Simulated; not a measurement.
B2O3 (P3_121), relaxed with r²SCAN (plane waves, PAW): a = 4.3441 Å, b = 4.3441 Å, c = 8.3926 Å, α = 90.00°, β = 90.00°, γ = 120.00°.

gap (eV): 7.35
ΔH_f (eV/atom): -2.52

Problem. The same phase is relaxed and computed with LDA in the same code. What are the cell and these values now?

Solution. a = 4.2895 Å, b = 4.2895 Å, c = 8.0525 Å, α = 90.00°, β = 90.00°, γ = 120.00°.

- gap (eV) = 6.37
- ΔH_f (eV/atom) = -2.50

Standing as an ambient phase not checked: B2O3, P3_121 (B on 6c, O on 6c, O on 3a). All cells were relaxed under the symmetry of their starts (and spin orders); stability against distortions was not tested throughout.

Potentials: the later of the program's two PAW sets.

The program is a plane-wave DFT code.

Formation energies count from the lowest solids of the elements computed at the same level, not from gases.
